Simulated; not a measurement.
# How the vibrations of TiOs change with volume

Theory: DFT LDA, scalar-relativistic, plane waves, PAW. Settings: 420 eV plane-wave cutoff, Γ-centred 14×14×14 mesh, Fermi-Dirac smearing of 0.15 eV. No spin polarisation. Phonons by linear response, acoustic sum rule imposed.

The cell, relaxed at this level:
```cif
data_structure
_symmetry_space_group_name_H-M 'Pm-3m'
_symmetry_Int_Tables_number 221
_cell_length_a 3.0398
_cell_length_b 3.0398
_cell_length_c 3.0398
_cell_angle_alpha 90.000
_cell_angle_beta 90.000
_cell_angle_gamma 90.000
_cell_volume 28.09
loop_
_atom_site_label
_atom_site_type_symbol
_atom_site_symmetry_multiplicity
_atom_site_Wyckoff_symbol
_atom_site_fract_x
_atom_site_fract_y
_atom_site_fract_z
_atom_site_occupancy
Ti1 Ti 1 b 0.50000 0.50000 0.50000 1
Os1 Os 1 a 0.00000 0.00000 0.00000 1
```

In a metal, frequencies depend on the k mesh and the smearing, soft modes most. Spin–orbit coupling is left out, which can shift energies with elements as heavy as these.

Cells at 0.98 and 1.02 times the equilibrium volume were relaxed in shape and atoms as far as symmetry leaves them free; γ = −d ln ν / d ln V, modes matched by rank.

(1) Give the optical frequencies at Γ (cm⁻¹) at the three volumes and the mode Grüneisen parameters.

(2) What pressures hold the two strained cells, and what bulk modulus follows?

Results:

(1)
```tsv
0.98 V	V	1.02 V	γ	degeneracy
247	236	224	2.42	3
```

(2) 5.91 GPa at 0.98 V and -5.32 GPa at 1.02 V, so B = −dP/d ln V ≈ 281 GPa.

Wall times, where recorded: LDA single point (2 runs, 2 atoms), 3 to 3.4 s each; LDA cell relaxation (2 atoms), 16 s; LDA phonon run (3 runs), 41 to 43 s each. They ran on one thread of Arm Neoverse V2. Launch command: `dft run input.yaml --threads 1 --pin off --max-ram 3072MiB --backend cpu --events-out ev --progress --plain --runs-dir out`. Each time covers all that its run computed. The hosts were shared, so the times are rough. The program was a development build.
